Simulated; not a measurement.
Given:

Ba (bcc, W type), conventional cell a = 4.881 Å, b = 4.881 Å, c = 4.881 Å, α = 90.00°, β = 90.00°, γ = 90.00°. The calculation uses the primitive cell of 1 atom, to which meshes and values per cell refer.

Equation-of-state scan: isotropic scaling of the cell above, V₀ being its volume. Symmetry pins the atoms to their sites.

Method: PBEsol (plane waves to 420 eV, PAW, scalar-relativistic). k mesh 14×14×14 (Γ-centred), Fermi-Dirac smearing 0.05 eV. The energy includes the smearing's −TS. Stress and pressure are positive under compression. Ba was relaxed with its symmetry unable to fall. The relaxation of Ba began in Cmcm and ended in this group. ΔE is measured from the relaxed starting cell.

The scan covers V/V₀ from 0.900 to 1.100 in 9 points.

Problem. What is ΔE at V/V₀ = 0.900?

Solution. 19 meV/atom.

Problem. What is ΔE at V/V₀ = 1.100?

Solution. 15 meV/atom.

(A scan under strain: stresses follow from slopes of the energy per volume, elastic moduli from its curvatures.)
